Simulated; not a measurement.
## TePb, a known structure type with other elements, at an estimated volume

```xyz
2
Lattice="0.0000 3.2113 3.2113 3.2113 0.0000 3.2113 3.2113 3.2113 0.0000" Properties=species:S:1:pos:R:3 pbc="T T T"
Pb    0.0000    0.0000    0.0000
Te    3.2113    3.2113    3.2113
```

Method: r2SCAN, no spin polarisation; PAW, plane waves to 500 eV, 7×7×7 Γ-centred mesh, fermi-dirac occupations (width 0.1 eV), atoms fixed.

Question: What is the character of the valence top and the conduction bottom?

Answer: Within 0.7 eV of the edges, the states project mainly on Te p (70 %) and Pb s (17 %) below the gap and on Pb p (75 %) above it.

Question: What do density and ELF say about some of the short contacts?

Answer: Pb–Te at 3.21 Å: least valence density 0.20 e/Å³ and ELF 0.32 there. Both are smooth PAW fields, read partly inside the augmentation spheres.

Question: Metal or insulator? Give the gap.

Answer: The gap is 0.97 eV, direct at the points sampled.

Question: Is it stable against the elements?

Answer: -0.49 eV an atom against the elements' usual phases (free molecules for gases, crystals otherwise, with no correction for O₂ or N₂), so it is bound against them; other compounds may still compete. Relaxing would lower it.

Origin: a known structure type with other elements, at an estimated volume, so it need not be a known compound. Caveats: no spin-orbit coupling, which can shift this gap by tenths of an eV; the mesh misses a band edge that the path finds.

Time and hardware: the run behind this (2 atoms in its input) took 15 s of wall time on one thread (processor not recorded). The program was a development build.
